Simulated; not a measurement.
How far is this Al4NiPd3 from the hull?

Level of theory: DFT PBE, scalar-relativistic, plane waves, PAW. Settings: cutoff 420 eV, Γ-centred meshes spaced at most about 0.3 Å⁻¹, and about 0.25 Å⁻¹ or finer for metals (2π included), Gaussian smearing. No spin polarisation.

Energies over the elements count from the elements' standard structures at the same level, with no fitted energy shifts.

All energies are static (0 K, no zero-point motion). A magnetic state wasn't ruled out in cells without spin, among them Al4NiPd3 P4/mmm.

The competitors are the elements and 17 reference phases of this chemical system (from databases or known types, among them Al21Pd8, Al2Ni3, Al2Pd, Al3Ni, Al3Ni2, Al3Ni5, Al3Pd, Al3Pd2), relaxed at the same level; other known phases may be missing.

The candidate was reached from: Ni/Pd ordered on a cell of AlPd.

```
Al Ni Pd
1.0
     6.07328    0.00000    0.00000
     0.00000    6.07328    0.00000
     0.00000    0.00000    3.03035
Al Ni Pd
4 1 3
Direct
  0.26019 0.73981 0.00000
  0.26019 0.26019 0.00000
  0.73981 0.73981 0.00000
  0.73981 0.26019 0.00000
  0.50000 0.50000 0.50000
  0.50000 0.00000 0.50000
  0.00000 0.00000 0.50000
  0.00000 0.50000 0.50000
```

Problem. Is it stable, and against what?

Solution. Not stable. Its formation energy is -0.797 eV/atom. The lowest competing mixture at this composition is this:

```tsv
phase	space group	source	share of atoms	ΔE_f (eV/atom)
AlNi	P4/mmm (No. 123)	Materials Project	0.2500	-0.653
AlPd	P2_13 (No. 198)	Materials Project	0.7500	-0.901
```

The mixture lies at -0.839 eV/atom, and the candidate lies 42 meV/atom above it. The candidate matches no cell in the subsets of the Crystallography Open Database and the Materials Project at hand. That margin is within the range where metastable phases are often made. Checks: no imaginary mode on a 1×1×2 q mesh.
